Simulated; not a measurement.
**AuCu3-type Mg₃Pa**

Computed with an electronic-structure code (plane waves, PAW, 420 eV cutoff): PBE+U (U_eff = 3 eV on Pa 5f), scalar-relativistic, collinear spin, Γ-centred 6×6×6 mesh, 0.05 eV Gaussian smearing. The datasets are the program's generated set soft_2.

```
CELL_PARAMETERS angstrom
4.69329 0.00000 0.00000
0.00000 4.69329 0.00000
0.00000 0.00000 4.69329
ATOMIC_POSITIONS crystal
Pa 0.00000 0.00000 0.00000
Mg 0.00000 0.50000 0.50000
Mg 0.50000 0.50000 0.00000
Mg 0.50000 0.00000 0.50000
```

The start was a prototype's sites filled with these elements, not a measured cell.

Magnetic state: ferromagnetic, site spin moments Pa 1.24; Mg 0.07 μB.

The cell has space group Pm-3m (read at 0.01 Å). In it the stress is 0.04, 0.04, 0.04, 0.00, 0.00, 0.00 GPa and the largest force component 0.000 eV/Å. Each change below starts from this cell, without further relaxation. Stress is in GPa, positive in compression, in the order xx, yy, zz, yz, xz, xy; energies are counted from the cell above and are free energies with the smearing's entropy, which match forces and stress in a metal.

Q: One atom was moved along a Cartesian axis, and these forces appeared. Which atom, and about how far?
| atom | Fx (eV/Å) | Fy | Fz |
| --- | --- | --- | --- |
| Pa1 | 0.000 | -0.510 | 0.000 |
| Mg2 | 0.000 | 0.231 | 0.000 |
| Mg3 | 0.000 | 0.231 | 0.000 |
| Mg4 | 0.000 | 0.049 | 0.000 |

A: Atom 1 (Pa) is moved by 0.08 Å along y; the energy changes by 20.4 meV per cell.

Q: What stress follows from an engineering strain of 1 % in yz, atoms carried along?

A: 0.05, 0.05, 0.05, -0.35, 0.00, 0.00 GPa; the energy changes by 1.1 meV per cell.
The change of the stress over the strain gives a clamped-atom stiffness of about 35 GPa for this component.
In a harmonic crystal the energy would rise by V(½Cε² − σ₀ε), with σ₀ the stress of the unstrained cell, = 1.1 meV, which matches.

Q: All atoms and the cell are disturbed at random:
```
CELL_PARAMETERS angstrom
4.67847 0.00110 -0.02429
0.00110 4.64204 -0.11035
-0.02429 -0.11035 4.66550
ATOMIC_POSITIONS crystal
Pa 0.99757 0.99737 0.98875
Mg 0.99888 0.49489 0.50053
Mg 0.49805 0.51110 0.02090
Mg 0.50550 0.99663 0.48982
```
Give the energy change, the stress and the forces.

A: 70.4 meV per cell; stress 1.05, 1.29, 1.25, 1.81, 0.37, -0.02 GPa. Spin moments: Pa 1.20; Mg 0.07, 0.05 μB.
| atom | Fx (eV/Å) | Fy | Fz |
| --- | --- | --- | --- |
| Pa1 | 0.117 | 0.168 | 0.271 |
| Mg2 | 0.027 | 0.003 | -0.103 |
| Mg3 | -0.004 | -0.279 | -0.291 |
| Mg4 | -0.140 | 0.108 | 0.122 |

Open d and f shells can converge to several self-consistent states; this is the one that the run reached. No spin–orbit coupling, a notable omission for heavy elements. Site moments are of spin, integrated over atomic spheres. Outside insulating oxides and halides a U of this size tends to overlocalise the f electrons and swell the cell by several per cent or more; the magnetism that it makes in a metal isn't a prediction either. The moments were started parallel, and the real magnetic order may be another.

Run times: 4 timed runs behind this (inputs of 4 atoms) needed 21 s to 2.2 min of wall time each, on 2 threads (processor not recorded). The program was a development build.
